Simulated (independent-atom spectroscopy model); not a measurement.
Calculated: angle-resolved photoelectron peak ratio of a uniform film on a substrate, with effective attenuation lengths from TPP-2M inelastic mean free paths (nominal band gaps) corrected for elastic scattering by the single-scattering albedo, Dirac-Hartree-Slater cross sections, magic-angle geometry in the dipole approximation. Angles are from the surface normal. Film LiNbO₃ (4.13 g/cm³) on GaN (6.15 g/cm³), photon energy 5414.7 eV, peaks Nb 2p3/2 (film) and Ga 2s (substrate).

Attenuation lengths: 4.71 nm for the film peak in the film, 6.12 nm for the substrate peak in the film and 5.36 nm in the substrate.

Question: The model is R = R∞·[1 − exp(−d/(L_f cos θ))]/exp(−d/(L_s cos θ)), with L_f and L_s the lengths of the film and substrate peaks in the film, and R∞ = 1.129 the ratio of the two bulk signals. How thick is the film?

```
emission angle (°)  film/substrate ratio
                 0                  2.33
                10                  2.38
                20                  2.56
                30                  2.91
                40                  3.57
                45                  4.11
                50                  4.90
                55                  6.13
```

Answer: d = 6.3 nm. At normal emission 1 − exp(−d/L_f) = 0.738 and exp(−d/L_s) = 0.357, which gives R ≈ 2.33.
